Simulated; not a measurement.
## Co2N: computed property card

Co$_{2}$N:
```cif
data_Co4N2
_chemical_formula_sum 'Co4 N2'
_space_group_name_H-M_alt 'Pnnm'
_space_group_IT_number 58
_space_group_name_Hall '-P 2 2n'
_cell_length_a 4.06385
_cell_length_b 4.67381
_cell_length_c 2.74450
_cell_angle_alpha 90.000
_cell_angle_beta 90.000
_cell_angle_gamma 90.000
loop_
_atom_site_label
_atom_site_type_symbol
_atom_site_symmetry_multiplicity
_atom_site_Wyckoff_symbol
_atom_site_fract_x
_atom_site_fract_y
_atom_site_fract_z
_atom_site_occupancy
Co1 Co 4 g 0.25535 0.33456 0.00000 1
N1 N 2 a 0.00000 0.00000 0.00000 1
```

Space group Pnnm (No. 58); conventional cell a = 4.0638 Å, b = 4.6738 Å, c = 2.7445 Å, α = β = γ = 90.00°.

Method: HSE06 in a plane-wave PAW code. The cell and atoms are relaxed at this level. Other levels are named where they apply.

### Cell and energy

```json
{
 "volume_per_atom": "8.69 Å³",
 "density": "8.40 g/cm³"
}
```

### Electronic structure

```json
{
 "electronic_character": "metallic (no gap)"
}
```

### Magnetism

```json
{
 "magnetic_order": "non-magnetic (starting moments vanished)"
}
```

The workflow started from an entry of the Crystallography Open Database (COD). Whether it is the stable phase at ambient conditions was not checked. The cell keeps a stress of up to 0.5 GPa. The HSE06 relaxation kept the symmetry of its start; whether a distortion lowers the energy is not shown. The workflow began spin-polarised and lost its moments. The hybrid run found no gap, on a coarse k-mesh.

Potentials: the later of the program's two PAW sets.
